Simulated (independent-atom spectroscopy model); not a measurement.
## Data sheet for GaAs from an independent-atom model

Density 5.32 g/cm³ (nominal value); formula mass 145 g/mol; mass fractions Ga 48.2 %, As 51.8 %.

**Electron backscattering and penetration.** Simulated by single-scattering Monte Carlo in a thick homogeneous target (6000 tracks per energy, so values carry statistical noise): Dirac partial-wave elastic cross sections of free atoms and continuous slowing down by the Joy-Luo formula, without straggling or secondary electrons. Tracks are followed down to 3 % of the beam energy or 100 eV, whichever is larger.

Beam tilt 0° from the normal.

```
beam (keV)  backscatter coefficient  mean exit energy / beam energy  depth holding 99 % of tracks (nm)  median deposition depth (nm)  radius holding 90 % of exits (nm)
         5                     0.32                            0.69                                190                            59                                 98
        10                     0.32                            0.69                                560                           180                                310
        15                     0.33                            0.71                               1100                           340                                610
```

**Microprobe k-ratios.** k-ratios are calculated against notional pure-element standards by Monte Carlo with 8000 tracks; absorption is included, secondary fluorescence is not, and H to Be give no line.

Beam 25 keV at normal incidence, take-off angle 40°.

```csv
line,mass share (%),k-ratio,k / mass fraction,escaping fraction,mean depth (nm)
Ga Kα,48.2,0.481,1.00,0.98,610
As Lα,51.8,0.204,0.39,0.20,810
```

**Electron backscattering and penetration.** Monte Carlo simulation with 6000 electron tracks, free-atom Dirac elastic cross sections and the Joy-Luo stopping power; no straggling, secondaries or channelling.

Beam tilt 70° from the normal.

```
beam (keV)  backscatter coefficient  mean exit energy / beam energy  depth holding 99 % of tracks (nm)  median deposition depth (nm)  radius holding 90 % of exits (nm)
         2                     0.56                            0.75                                 42                           8.4                                 27
         5                     0.59                            0.80                                170                            37                                100
        50                     0.60                            0.83                               7100                          1900                               4300
```

**Microprobe k-ratios.** k-ratios are calculated against notional pure-element standards by Monte Carlo with 8000 tracks; absorption is included, secondary fluorescence is not, and H to Be give no line.

Beam 15 keV at normal incidence, take-off angle 52.5°.

```csv
line,mass share (%),k-ratio,k / mass fraction,escaping fraction,mean depth (nm)
Ga Lα,48.2,0.466,0.97,0.72,340
As Lα,51.8,0.322,0.62,0.49,340
```

**Electron backscattering and penetration.** Simulated by single-scattering Monte Carlo in a thick homogeneous target (6000 tracks per energy, so values carry statistical noise): Dirac partial-wave elastic cross sections of free atoms and continuous slowing down by the Joy-Luo formula, without straggling or secondary electrons. Tracks are followed down to 3 % of the beam energy or 100 eV, whichever is larger.

Beam tilt 0° from the normal.

```
beam (keV)  backscatter coefficient  mean exit energy / beam energy  depth holding 99 % of tracks (nm)  median deposition depth (nm)  radius holding 90 % of exits (nm)
         3                     0.31                            0.69                                 92                            27                                 44
        30                     0.33                            0.69                               3500                          1100                               2000
        50                     0.33                            0.69                               8200                          2500                               4700
```

Cost: 5 timed runs behind this took 0.63 to 2.5 s of wall time each (median 1.3 s), on one thread of Intel Xeon at 2.6 GHz (Ice Lake). The hosts were shared with other jobs, which can slow a run.
